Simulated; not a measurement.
Input file for the program:

Input:
```yaml
crystal:
  lattice:
    - [-2.1218568649, 2.1218568649, 4.898190626]
    - [2.1218568649, -2.1218568649, 4.898190626]
    - [2.1218568649, 2.1218568649, -4.898190626]
  atoms:
    - { symbol: Y, position: [0.0, 0.0, 0.0] }
    - { symbol: Ge, position: [0.6313150432, 0.6313150432, 0.0] }
    - { symbol: Ge, position: [0.3686849568, 0.3686849568, 0.0] }
    - { symbol: Ru, position: [0.75, 0.25, 0.5] }
    - { symbol: Ru, position: [0.25, 0.75, 0.5] }
kpoints:
  mp_grid: { grid: [14, 14, 14] }
  band_path:
    path:
      - [[0.0, 0.0, 0.0], [0.0, 0.0, 0.5], [0.25, 0.25, 0.25], [0.0, 0.5, 0.0], [0.0, 0.0, 0.0], [0.5, 0.5, -0.5], [0.2969138215, 0.7030861785, -0.2969138215]]  # Γ-X-P-N-Γ-M-S
      - [[-0.2969138215, 0.2969138215, 0.2969138215], [0.0, 0.0, 0.0]]  # S_0-Γ
      - [[0.0, 0.0, 0.5], [-0.093827643, 0.093827643, 0.5]]  # X-R
      - [[0.5, 0.5, -0.093827643], [0.5, 0.5, -0.5]]  # G-M
    npoints: 12
hamiltonian:
  xc: r2scan
  pseudopotentials: { kind: paw }
scf:
  n_extra_bands: 10
  convergence: { dr2_threshold: 0.0000000001 }
  occupations: { method: gaussian, width: 0.05 }
checkpoint: { write: metal.run }
output:
  forces: true
  stress: true
  eigenvalues: true
  cutoff_correction: 700 eV
  dos:
    e_range: [-15.0, 12.0]
    de: 0.05
    nscf_kmesh: { grid: [21, 21, 21] }
    projected: { site_lists: { cell: [Ge, Ru, Y] } }
```

Output (shortened):

```
Pseudopotential: Y, paw, valence charge 11
Pseudopotential: Ge, paw, valence charge 14
Pseudopotential: Ru, paw, valence charge 16
Functional definition: r2SCAN
Crystal: 5 atoms, lattice volume = 88.212 Å³
Basis set: ecut = 500 eV, 2257 PW (Γ), exchange–correlation on 180×180×180 points (64 copies of the dense FFT grid, shifted against one another)
Bands: 46, of which v1, the nominal top of the filled ones, is band 36 counted from 1 (35 counted from 0)
Symmetry: 16 space group operations
Space group: I4/mmm (ITA 139), of the structure as read, at distance tolerance 4.5e-5 Å
k-points: 244 of 2744
SCF iter   1: F=—  HF=-24250.474304 eV  |F-HF|=—  |Δ(HF+E_count)|=         —  Δρ=8.81e-3  dr2=1.28e-1  dr2_τ=3.58e-2  ethr=1.77e-3  ⟨swp⟩=6.0  Hψ=38990  notcnv=0  defer=152
preconditioner: auto → Kerker (q_TF=auto, 2.631 Å⁻¹)
SCF iter   2: F=—  HF=-24250.506678 eV  |F-HF|=—  |Δ(HF+E_count)|=   3.24e-2  Δρ=5.24e-3  dr2=5.41e-2  dr2_τ=8.13e-4  ethr=1.80e-4  ⟨swp⟩=2.2  Hψ=20799  notcnv=0  defer=819
SCF iter   3: F=—  HF=-24250.500402 eV  |F-HF|=—  |Δ(HF+E_count)|=   6.28e-3  Δρ=2.20e-3  dr2=8.28e-3  dr2_τ=3.06e-4  ethr=7.62e-5  ⟨swp⟩=2.2  Hψ=13926  notcnv=0  defer=819
SCF iter   4: F=—  HF=-24250.499308 eV  |F-HF|=—  |Δ(HF+E_count)|=   1.09e-3  Δρ=9.34e-4  dr2=1.49e-3  dr2_τ=1.95e-4  ethr=1.17e-5  ⟨swp⟩=2.0  Hψ=16979  notcnv=0  defer=819
SCF iter   5: F=—  HF=-24250.499298 eV  |F-HF|=—  |Δ(HF+E_count)|=   9.83e-6  Δρ=4.94e-4  dr2=1.95e-4  dr2_τ=7.83e-6  ethr=2.10e-6  ⟨swp⟩=2.4  Hψ=15426  notcnv=0  defer=819
SCF iter   6: F=—  HF=-24250.499358 eV  |F-HF|=—  |Δ(HF+E_count)|=   6.01e-5  Δρ=1.18e-4  dr2=3.14e-5  dr2_τ=1.07e-6  ethr=2.74e-7  ⟨swp⟩=2.0  Hψ=15827  notcnv=0  defer=819
SCF iter   7: F=—  HF=-24250.499365 eV  |F-HF|=—  |Δ(HF+E_count)|=   6.94e-6  Δρ=6.29e-5  dr2=8.75e-6  dr2_τ=3.81e-7  ethr=4.42e-8  ⟨swp⟩=2.0  Hψ=16479  notcnv=0  defer=819
SCF iter   8: F=—  HF=-24250.499366 eV  |F-HF|=—  |Δ(HF+E_count)|=   1.09e-6  Δρ=2.08e-5  dr2=6.89e-7  dr2_τ=6.56e-8  ethr=1.23e-8  ⟨swp⟩=2.0  Hψ=13186  notcnv=0  defer=819
SCF iter  11: F=-24250.499466 eV  HF=-24250.499466 eV  |F-HF|=1.09e-11  |Δ(HF+E_count)|=  5.13e-10  Δρ=1.53e-7  dr2=2.42e-11  dr2_τ=8.67e-13  ethr=1.00e-12  ⟨swp⟩=8.0  Hψ=51089  notcnv=0
SCF 1 converged in 11 iterations: F = -24250.499466 eV  dr2 = 2.42e-11
NSCF: frozen V_eff on 112 k-points
NSCF: frozen V_eff on 726 k-points
SCF converged after 11 iterations
Free energy (F): -24250.499466 eV
Harris-Foulkes:  -24250.499466 eV  (|F-HF|=1.09e-11)
Internal energy: -24250.496692 eV  (E = F + TS)
E sigma→0 (E₀):  -24250.498079 eV
Entropy (-TS):   -0.002774 eV (-0.555 meV/atom)
Estimated correction to a cutoff of 700 eV: -0.008492 eV
Fermi energy:    15.259008 eV
--- Per-component energies (eV) ---
  E_band       = -554.852433
  E_kinetic    = 1563.773562
  E_local      = -8630.618297  (includes V_loc(G=0)·N_el)
  E_nonlocal   = 1580.837684
  E_hartree    = 3466.732832
  E_xc         = -678.189405
  E_vxc        = -897.248907  (∫ρ·V_xc dr)
  E_paw        = -13871.246933  (= ΣΔE_a)
  E_vpaw       = -1163.129449  (= ΣTr[D̂ρ^β])
  E_aug_tail   = 0.000231  (compensation charges beyond the density's cutoff)
  E_vtau       = 58.067401  (kinetic-family band-sum trace: ∫τ·v_τ [+ j·A + Jᵃ·Aᵃ] dr)
  E_ewald      = -7678.838970
  E_core_change = -2.947396  (= ΣΔE_core)
  E_smearing   = -0.002774  (= −TS)
  E_closure    =  0.000000  (closes the sum)
  Σ components = -24250.499466   (vs F -24250.499466, Δ=0.00e0)
  [band-id]    e_kinetic+e_local+e_nonlocal+2·e_hartree+e_vxc+e_vpaw+e_augmentation_tail+e_vtau = -554.852110   (vs E_band -554.852433, Δ=3.23e-4)
--- Forces (eV/Å), atoms counted from 1 ---
  atom   1  Y      0.00000000     0.00000000     0.00000000
  atom   2  Ge     0.00000000     0.00000000     0.00055520
  atom   3  Ge     0.00000000     0.00000000    -0.00055520
  atom   4  Ru     0.00000000     0.00000000     0.00000000
  atom   5  Ru     0.00000000     0.00000000     0.00000000
  max |Σ_I F_I| component: 1.39e-17 eV/Å
--- Stress (GPa, compression-positive) ---
       -0.012522       0.000000       0.000000
        0.000000      -0.012522       0.000000
        0.000000       0.000000       0.006517
  P = ⅓ Tr σ = -0.0062 GPa (-0.062 kbar)
--- Band table (eV; the first three rows and the last of 244) ---
  k-point 0: bands = ["-58.8902", "-58.8565", "-29.1224", "-28.3069", "-28.3069", "-28.1131", "-28.1131", "-28.0907", "-28.0442", "-9.5118", "-9.4489", "-9.4489", "-9.3829", "-9.3819", "-9.3762", "-9.3762", "-9.3695", "-9.3489", "-9.3439", "-8.4609", …
  k-point 1: bands = ["-58.8894", "-58.8573", "-29.1223", "-28.3083", "-28.2964", "-28.1240", "-28.1121", "-28.0894", "-28.0453", "-9.5120", "-9.4496", "-9.4489", "-9.3829", "-9.3822", "-9.3768", "-9.3763", "-9.3703", "-9.3492", "-9.3435", "-8.4639", …
  k-point 2: bands = ["-58.8870", "-58.8596", "-29.1220", "-28.3122", "-28.2671", "-28.1548", "-28.1094", "-28.0858", "-28.0482", "-9.5124", "-9.4515", "-9.4493", "-9.3832", "-9.3828", "-9.3786", "-9.3763", "-9.3720", "-9.3505", "-9.3422", "-8.4722", …
  k-point 243: bands = ["-58.8902", "-58.8565", "-29.1291", "-28.3069", "-28.3069", "-28.1131", "-28.1131", "-28.0831", "-28.0438", "-9.5113", "-9.4485", "-9.4485", "-9.3912", "-9.3765", "-9.3765", "-9.3739", "-9.3605", "-9.3579", "-9.3399", "-8.4590", …
```

Cost: very roughly 5 core-minutes on shared cores.

The workflow started from a Materials Project entry (that database holds measured and hypothetical structures alike); the Crystallography Open Database files this formula in space group No. 139, but the cells were not matched. Its standing as an ambient phase is unchecked. Symmetry was held in the r²SCAN relaxation; whether a distortion lowers the energy is not shown. No spin polarisation was allowed. Spin–orbit coupling is left out wherever it is not named.

Potentials: the later of the program's two PAW sets.

The program is a plane-wave DFT code.
